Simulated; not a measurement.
A run. Input:

Input:
```yaml
crystal:
  lattice:
    - [4.06, 0.0, 0.0]
    - [0.0, 4.06, 0.0]
    - [0.0, 0.0, 4.06]
  atoms:
    - { symbol: Y, position: [0.0, 0.0, 0.0] }
    - { symbol: Ta, position: [0.5, 0.5, 0.5] }
    - { symbol: N, position: [0.5, 0.5, 0.0] }
    - { symbol: N, position: [0.5, 0.0, 0.5] }
    - { symbol: N, position: [0.0, 0.5, 0.5] }
kpoints:
  mp_grid: { grid: [6, 6, 6] }
hamiltonian:
  xc: r2scan
  pseudopotentials: { kind: paw }
scf:
  occupations: { method: gaussian, width: 0.05 }
relax:
  f_tol: 0.02
  max_steps: 150
  cell: {}
output: { eigenvalues: true }
```

Output (shortened):

```
Pseudopotential: Y, paw, valence charge 11
Pseudopotential: Ta, paw, valence charge 13
Pseudopotential: N, paw, valence charge 5
Functional definition: r2SCAN
Crystal: 5 atoms, lattice volume = 66.923 Å³
Basis set: ecut = 500 eV, 1743 PW (Γ), exchange–correlation on 120×120×120 points (64 copies of the dense FFT grid, shifted against one another)
Bands: 25, of which v1, the nominal top of the filled ones, is band 20 counted from 1 (19 counted from 0)
Symmetry: 48 space group operations
Space group: Pm-3m (ITA 221), of the structure as read, at distance tolerance 4.1e-5 Å
k-points: 20 of 216
SCF iter   1: F=—  HF=-14963.687175 eV  |F-HF|=—  |Δ(HF+E_count)|=         —  Δρ=9.62e-3  dr2=7.52e-2  dr2_τ=2.95e-1  ethr=1.77e-3  ⟨swp⟩=4.8  Hψ=2156  notcnv=0
preconditioner: auto → Resta (q_TF=auto, 2.493 Å⁻¹)
SCF iter   2: F=—  HF=-14963.769495 eV  |F-HF|=—  |Δ(HF+E_count)|=   8.23e-2  Δρ=5.71e-3  dr2=1.71e-2  dr2_τ=1.20e-3  ethr=1.93e-4  ⟨swp⟩=2.2  Hψ=987  notcnv=0  defer=22
SCF iter   3: F=—  HF=-14963.768131 eV  |F-HF|=—  |Δ(HF+E_count)|=   1.36e-3  Δρ=1.07e-3  dr2=3.30e-4  dr2_τ=8.07e-5  ethr=4.37e-5  ⟨swp⟩=2.1  Hψ=740  notcnv=0  defer=22
SCF iter   4: F=—  HF=-14963.768251 eV  |F-HF|=—  |Δ(HF+E_count)|=   1.19e-4  Δρ=3.14e-4  dr2=8.71e-5  dr2_τ=5.44e-6  ethr=8.46e-7  ⟨swp⟩=2.3  Hψ=713  notcnv=0  defer=22
SCF iter   5: F=—  HF=-14963.768255 eV  |F-HF|=—  |Δ(HF+E_count)|=   4.23e-6  Δρ=2.16e-4  dr2=3.83e-5  dr2_τ=3.64e-6  ethr=2.23e-7  ⟨swp⟩=2.0  Hψ=712  notcnv=0  defer=22
SCF iter   6: F=—  HF=-14963.768248 eV  |F-HF|=—  |Δ(HF+E_count)|=   6.70e-6  Δρ=6.86e-5  dr2=3.75e-6  dr2_τ=7.92e-8  ethr=9.82e-8  ⟨swp⟩=2.0  Hψ=629  notcnv=0  defer=22
SCF iter   7: F=—  HF=-14963.768248 eV  |F-HF|=—  |Δ(HF+E_count)|=   5.88e-7  Δρ=1.42e-5  dr2=1.59e-7  dr2_τ=2.87e-9  ethr=9.61e-9  ⟨swp⟩=2.0  Hψ=649  notcnv=0  defer=22
SCF iter   8: F=-14963.768247 eV  HF=-14963.768247 eV  |F-HF|=3.47e-9  |Δ(HF+E_count)|=   1.19e-8  Δρ=2.64e-6  dr2=5.68e-9  dr2_τ=2.09e-10  ethr=2.56e-10  ⟨swp⟩=9.2  Hψ=1881  notcnv=0
the search or the solves at the SCF's close seem to have found levels that the self-consistency loop had missed (the run counts 1) …
SCF 1 converged in 8 iterations: F = -14963.768247 eV  dr2 = 5.68e-9
relax step   1: F+E_penalty+E_count = -14963.76824749 eV  Δ(F+E_penalty+E_count) = +0.000e0 eV  max|allowed force component| = 0.0 eV/Å  Δτ_max = 0.0000 Å  P = -4.826 GPa  Ω = 66.923 Å³  (8 SCF iters, dr2 threshold 1.00e-7 eV, accepted)
Crystal: 5 atoms, lattice volume = 64.678 Å³
Basis set: ecut = 500 eV, 1647 PW (Γ), exchange–correlation on 120×120×120 points (64 copies of the dense FFT grid, shifted against one another)
iter 1 solved again at ethr=3.16e-5 eV; its pass at ethr=3.10e-3 eV (dr2=1.23e-2 eV) is discarded
SCF iter   1: F=—  HF=-14963.745144 eV  |F-HF|=—  |Δ(HF+E_count)|=         —  Δρ=4.05e-3  dr2=1.28e-2  dr2_τ=3.85e-2  ethr=3.16e-5  ⟨swp⟩=1.1  Hψ=2933  notcnv=0
preconditioner: auto → Kerker (q_TF=auto, 2.508 Å⁻¹)
SCF iter   2: F=—  HF=-14963.786965 eV  |F-HF|=—  |Δ(HF+E_count)|=   4.18e-2  Δρ=2.15e-3  dr2=3.54e-3  dr2_τ=1.33e-4  ethr=3.16e-5  ⟨swp⟩=2.4  Hψ=988  notcnv=0
SCF iter   3: F=—  HF=-14963.786796 eV  |F-HF|=—  |Δ(HF+E_count)|=   1.68e-4  Δρ=9.81e-4  dr2=5.95e-4  dr2_τ=1.01e-4  ethr=9.07e-6  ⟨swp⟩=2.0  Hψ=727  notcnv=0
SCF iter   4: F=—  HF=-14963.786673 eV  |F-HF|=—  |Δ(HF+E_count)|=   1.23e-4  Δρ=2.50e-4  dr2=5.01e-5  dr2_τ=9.42e-6  ethr=1.53e-6  ⟨swp⟩=2.0  Hψ=723  notcnv=0
SCF iter   5: F=—  HF=-14963.786681 eV  |F-HF|=—  |Δ(HF+E_count)|=   8.45e-6  Δρ=7.58e-5  dr2=4.63e-6  dr2_τ=1.28e-7  ethr=1.28e-7  ⟨swp⟩=2.7  Hψ=750  notcnv=0
SCF iter   6: F=-14963.786682 eV  HF=-14963.786682 eV  |F-HF|=1.46e-8  |Δ(HF+E_count)|=   5.69e-7  Δρ=1.28e-5  dr2=1.51e-7  dr2_τ=4.32e-9  ethr=1.28e-9  ⟨swp⟩=4.3  Hψ=2232  notcnv=0
the search or the solves at the SCF's close seem to have found levels that the self-consistency loop had missed (the run counts 1) …
SCF 2 converged in 6 iterations: F = -14963.786682 eV  dr2 = 1.51e-7
relax step   2: F+E_penalty+E_count = -14963.78668185 eV  Δ(F+E_penalty+E_count) = -1.843e-2 eV  max|allowed force component| = 0.0 eV/Å  Δτ_max = 0.0000 Å  P = +2.513 GPa  Ω = 64.678 Å³  energy of the carried Pulay correction = +7.999e-4 eV  (6 SCF iters, …
Crystal: 5 atoms, lattice volume = 65.430 Å³
iter 1 solved again at ethr=4.62e-6 eV; its pass at ethr=3.10e-3 eV (dr2=1.80e-3 eV) is discarded
SCF iter   1: F=—  HF=-14963.787322 eV  |F-HF|=—  |Δ(HF+E_count)|=         —  Δρ=1.41e-3  dr2=1.56e-3  dr2_τ=4.55e-3  ethr=4.62e-6  ⟨swp⟩=2.0  Hψ=2870  notcnv=0
preconditioner: auto → Kerker (q_TF=auto, 2.503 Å⁻¹)
SCF iter   2: F=—  HF=-14963.792098 eV  |F-HF|=—  |Δ(HF+E_count)|=   4.78e-3  Δρ=7.32e-4  dr2=4.12e-4  dr2_τ=1.75e-5  ethr=4.01e-6  ⟨swp⟩=2.0  Hψ=761  notcnv=0
SCF iter   3: F=—  HF=-14963.792072 eV  |F-HF|=—  |Δ(HF+E_count)|=   2.56e-5  Δρ=3.11e-4  dr2=5.85e-5  dr2_τ=9.12e-6  ethr=1.06e-6  ⟨swp⟩=2.0  Hψ=723  notcnv=0
SCF iter   4: F=—  HF=-14963.792062 eV  |F-HF|=—  |Δ(HF+E_count)|=   1.06e-5  Δρ=9.29e-5  dr2=6.74e-6  dr2_τ=1.66e-6  ethr=1.50e-7  ⟨swp⟩=2.0  Hψ=723  notcnv=0
SCF iter   5: F=—  HF=-14963.792062 eV  |F-HF|=—  |Δ(HF+E_count)|=   2.72e-7  Δρ=3.49e-5  dr2=1.05e-6  dr2_τ=2.04e-8  ethr=1.73e-8  ⟨swp⟩=2.4  Hψ=722  notcnv=0
SCF iter   6: F=-14963.792062 eV  HF=-14963.792062 eV  |F-HF|=9.74e-9  |Δ(HF+E_count)|=   2.53e-8  Δρ=6.37e-6  dr2=4.04e-8  dr2_τ=8.70e-10  ethr=1.28e-9  ⟨swp⟩=5.5  Hψ=1996  notcnv=0
SCF 3 converged in 6 iterations: F = -14963.792062 eV  dr2 = 4.04e-8
relax step   3: F+E_penalty+E_count = -14963.79206193 eV  Δ(F+E_penalty+E_count) = -5.380e-3 eV  max|allowed force component| = 0.0 eV/Å  Δτ_max = 0.0000 Å  P = -0.080 GPa  Ω = 65.430 Å³  energy of the carried Pulay correction = +5.291e-4 eV  (6 SCF iters, …
Crystal: 5 atoms, lattice volume = 65.406 Å³
iter 1 solved again at ethr=3.54e-9 eV; its pass at ethr=3.10e-3 eV (dr2=1.38e-6 eV) is discarded
SCF iter   1: F=—  HF=-14963.792072 eV  |F-HF|=—  |Δ(HF+E_count)|=         —  Δρ=4.07e-5  dr2=1.18e-6  dr2_τ=4.34e-6  ethr=3.54e-9  ⟨swp⟩=2.0  Hψ=2813  notcnv=0
preconditioner: auto → Kerker (q_TF=auto, 2.503 Å⁻¹)
SCF iter   2: F=—  HF=-14963.792076 eV  |F-HF|=—  |Δ(HF+E_count)|=   4.59e-6  Δρ=2.10e-5  dr2=3.07e-7  dr2_τ=1.41e-8  ethr=3.02e-9  ⟨swp⟩=2.0  Hψ=863  notcnv=0
SCF iter   3: F=—  HF=-14963.792076 eV  |F-HF|=—  |Δ(HF+E_count)|=   1.81e-8  Δρ=9.55e-6  dr2=5.61e-8  dr2_τ=1.03e-8  ethr=7.88e-10  ⟨swp⟩=2.0  Hψ=724  notcnv=0
SCF iter   4: F=-14963.792076 eV  HF=-14963.792076 eV  |F-HF|=2.29e-10  |Δ(HF+E_count)|=   1.20e-8  Δρ=2.12e-6  dr2=2.73e-9  dr2_τ=7.48e-10  ethr=4.14e-11  ⟨swp⟩=5.0  Hψ=1679  notcnv=0
SCF 4 converged in 4 iterations: F = -14963.792076 eV  dr2 = 2.73e-9
relax step   4: F+E_penalty+E_count = -14963.79207638 eV  Δ(F+E_penalty+E_count) = -1.445e-5 eV  max|allowed force component| = 0.0 eV/Å  Δτ_max = 0.0000 Å  P = -0.001 GPa  Ω = 65.406 Å³  energy of the carried Pulay correction = +5.375e-4 eV  (4 SCF iters, …
Crystal: 5 atoms, lattice volume = 65.406 Å³
iter 1 solved again at ethr=2.21e-8 eV; its pass at ethr=3.10e-3 eV (dr2=8.62e-6 eV) is discarded
SCF iter   1: F=—  HF=-14963.791543 eV  |F-HF|=—  |Δ(HF+E_count)|=         —  Δρ=5.07e-5  dr2=1.63e-7  dr2_τ=1.03e-6  ethr=2.21e-8  ⟨swp⟩=3.7  Hψ=3713  notcnv=0
preconditioner: auto → Kerker (q_TF=auto, 2.503 Å⁻¹)
SCF iter   2: F=—  HF=-14963.791545 eV  |F-HF|=—  |Δ(HF+E_count)|=   2.51e-6  Δρ=2.68e-5  dr2=4.67e-8  dr2_τ=6.49e-8  ethr=4.17e-10  ⟨swp⟩=2.1  Hψ=744  notcnv=0
SCF iter   3: F=—  HF=-14963.791545 eV  |F-HF|=—  |Δ(HF+E_count)|=   1.03e-7  Δρ=2.51e-6  dr2=3.18e-9  dr2_τ=1.47e-9  ethr=1.20e-10  ⟨swp⟩=2.2  Hψ=770  notcnv=0
SCF iter   4: F=—  HF=-14963.791545 eV  |F-HF|=—  |Δ(HF+E_count)|=  1.40e-10  Δρ=5.85e-7  dr2=1.44e-10  dr2_τ=3.43e-11  ethr=8.16e-12  ⟨swp⟩=2.0  Hψ=721  notcnv=0
SCF iter   5: F=-14963.791545 eV  HF=-14963.791545 eV  |F-HF|=9.09e-12  |Δ(HF+E_count)|=  7.46e-11  Δρ=1.05e-7  dr2=2.84e-12  dr2_τ=2.25e-12  ethr=1.00e-12  ⟨swp⟩=5.0  Hψ=1756  notcnv=0
SCF 5 converged in 5 iterations: F = -14963.791545 eV  dr2 = 2.84e-12
relax step   5: F+E_penalty+E_count = -14963.79154533 eV  Δ(F+E_penalty+E_count) = +5.310e-4 eV  max|allowed force component| = 0.0 eV/Å  Δτ_max = 0.0000 Å  P = -0.002 GPa  Ω = 65.406 Å³  stress off target by 2.05e-3 GPa  SCF on the basis re-selected at this …
basis re-selected at this cell: Δ(F+E_penalty+E_count) = +5.310e-4 eV, ΔP = -0.001 GPa vs the last step
the relaxation is at rest under the 48 symmetry operations that the run kept from its start: a minimum is not shown …
SCF converged after 5 iterations
Stability not checked: this state was not tested for a lower state beside it, because too few of the mixer's solves of this state at the end of the SCF gave a …
Free energy (F): -14963.791545 eV
Harris-Foulkes:  -14963.791545 eV  (|F-HF|=9.09e-12)
Internal energy: -14963.787934 eV  (E = F + TS)
E sigma→0 (E₀):  -14963.789740 eV
Entropy (-TS):   -0.003611 eV (-0.722 meV/atom)
Fermi energy:    12.275433 eV
--- Per-component energies (eV) ---
  E_band       = -233.716623
  E_kinetic    = 1058.320319
  E_local      = -1779.587839  (includes V_loc(G=0)·N_el)
  E_nonlocal   = 200.033195
  E_hartree    = 587.434719
  E_xc         = -551.747240
  E_vxc        = -697.765296  (∫ρ·V_xc dr)
  E_paw        = -11650.286046  (= ΣΔE_a)
  E_vpaw       = -227.507349  (= ΣTr[D̂ρ^β])
  E_aug_tail   = 0.000127  (compensation charges beyond the density's cutoff)
  E_vtau       = 37.920795  (kinetic-family band-sum trace: ∫τ·v_τ [+ j·A + Jᵃ·Aᵃ] dr)
  E_ewald      = -2826.956241
  E_core_change = -0.998927  (= ΣΔE_core)
  E_smearing   = -0.003611  (= −TS)
  E_closure    =  0.000000  (closes the sum)
  Σ components = -14963.791545   (vs F -14963.791545, Δ=0.00e0)
  [band-id]    e_kinetic+e_local+e_nonlocal+2·e_hartree+e_vxc+e_vpaw+e_augmentation_tail+e_vtau = -233.716611   (vs E_band -233.716623, Δ=1.18e-5)
--- Forces (eV/Å), atoms counted from 1 ---
  atom   1  Y      0.00000000     0.00000000     0.00000000
  atom   2  Ta     0.00000000     0.00000000     0.00000000
  atom   3  N      0.00000000     0.00000000     0.00000000
  atom   4  N      0.00000000     0.00000000     0.00000000
  atom   5  N      0.00000000     0.00000000     0.00000000
  max |Σ_I F_I| component: 0.0 eV/Å
--- Stress (GPa, compression-positive) ---
       -0.002047       0.000000       0.000000
        0.000000      -0.002047       0.000000
        0.000000       0.000000      -0.002047
  P = ⅓ Tr σ = -0.0020 GPa (-0.020 kbar)
--- Band table (eV; the first three rows and the last of 20) ---
  k-point 0: bands = ["-56.7089", "-32.2024", "-22.7026", "-22.7026", "-22.7026", "-11.3873", "-11.3873", "-11.3873", "-3.4996", "-1.9280", "-1.9280", "9.3992", "9.3992", "9.3992", "11.3128", "11.3128", "11.3128", "12.6205", "12.6205", "12.6205", "13.4261", …
  k-point 1: bands = ["-56.7088", "-32.2013", "-22.7179", "-22.7015", "-22.7015", "-11.4227", "-11.3851", "-11.3851", "-3.2966", "-1.9072", "-1.7668", "8.8912", "9.3131", "9.3131", "10.5874", "10.5874", "10.7836", "11.4361", "12.4240", "12.4240", "13.5658", …
  k-point 2: bands = ["-56.7086", "-32.1991", "-22.7484", "-22.6993", "-22.6993", "-11.4920", "-11.3807", "-11.3807", "-2.9020", "-1.8646", "-1.3453", "7.6961", "9.1717", "9.1717", "9.7155", "9.7155", "9.9350", "10.0488", "12.2871", "12.2871", "13.9199", …
  k-point 19: bands = ["-56.7078", "-32.1887", "-22.7559", "-22.7559", "-22.7559", "-11.4649", "-11.4649", "-11.4649", "-0.8939", "-0.8939", "-0.8939", "6.6130", "7.1086", "7.1086", "7.1086", "7.1779", "7.1779", "12.9773", "12.9773", "12.9773", "16.0485", …
--- Relaxed structure (4 steps of the walk, 4 accepted, 1 SCFs on fresh bases) ---
  F+E_penalty+E_count = -14963.79154533 eV   max|allowed force component| = 0.0 eV/Å   (the final SCF, on the basis selected at the relaxed cell)
  cell:  # Å, volume = 65.4064 Å³
    - [4.029088268539056, 0.0, 0.0]
    - [0.0, 4.029088268539056, 0.0]
    - [0.0, 0.0, 4.029088268539056]
  atoms:
    - { symbol: Y, position: [0.0, 0.0, 0.0] }
    - { symbol: Ta, position: [0.5, 0.5, 0.5] }
    - { symbol: N, position: [0.5, 0.5, 0.0] }
    - { symbol: N, position: [0.5, 0.0, 0.5] }
    - { symbol: N, position: [0.0, 0.5, 0.5] }
```

Cost: around 19 core-seconds (rough) on shared cores.

The start of the workflow was typed in or built on a structure type; neither database checked (COD, Materials Project) lists it. Whether it is the stable phase at ambient conditions was not checked. Symmetry was held in the r²SCAN relaxation; whether a distortion lowers the energy is not shown. No spin polarisation was allowed. Spin–orbit coupling is left out wherever it is not named.

Potentials: the later of the program's two PAW sets.

The program is a plane-wave DFT code.
